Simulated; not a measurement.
How far is this Zn4S from the hull?

Level of theory: DFT PBE, scalar-relativistic, plane waves, PAW. Settings: cutoff 420 eV, Γ-centred meshes spaced at most about 0.3 Å⁻¹, and about 0.25 Å⁻¹ or finer for metals (2π included), Gaussian smearing. No spin polarisation.

The zero of energy is the elements' standard structures at the same level; no fitted shifts are applied.

All energies are static (0 K, no zero-point motion). The reference form of S is held partly by dispersion forces, which this level lacks.

The competitors are the elements and 2 reference phases of this chemical system (from databases or known types: ZnS, ZnS2), relaxed at the same level; other known phases may be missing.

The candidate was reached from: random cell.

```cif
data_structure
_symmetry_space_group_name_H-M 'P-43m'
_symmetry_Int_Tables_number 215
_cell_length_a 4.4950
_cell_length_b 4.4950
_cell_length_c 4.4950
_cell_angle_alpha 90.000
_cell_angle_beta 90.000
_cell_angle_gamma 90.000
_cell_volume 90.82
loop_
_atom_site_label
_atom_site_type_symbol
_atom_site_symmetry_multiplicity
_atom_site_Wyckoff_symbol
_atom_site_fract_x
_atom_site_fract_y
_atom_site_fract_z
_atom_site_occupancy
Zn1 Zn 4 e 0.29688 0.29688 0.29688 1
S1 S 1 a 0.00000 0.00000 0.00000 1
```

Task: Into what would it decompose?

Result: Its formation energy is 0.013 eV/atom. The lowest competing mixture at this composition is this:

```json
{"phase": "Zn", "space group": "-", "source": "element", "share of atoms": "0.6000", "ΔE_f (eV/atom)": "-0.0039"}
{"phase": "ZnS", "space group": "F-43m (No. 216)", "source": "COD", "share of atoms": "0.4000", "ΔE_f (eV/atom)": "-0.822"}
```

The lowest database cell of Zn (-0.0039) lies slightly below the reference, hence the non-zero entry.

The mixture lies at -0.331 eV/atom, and the candidate lies 0.34 eV/atom above it. The candidate matches no cell in the subsets of the Crystallography Open Database and the Materials Project at hand. The margin is far too high for a likely synthesis.
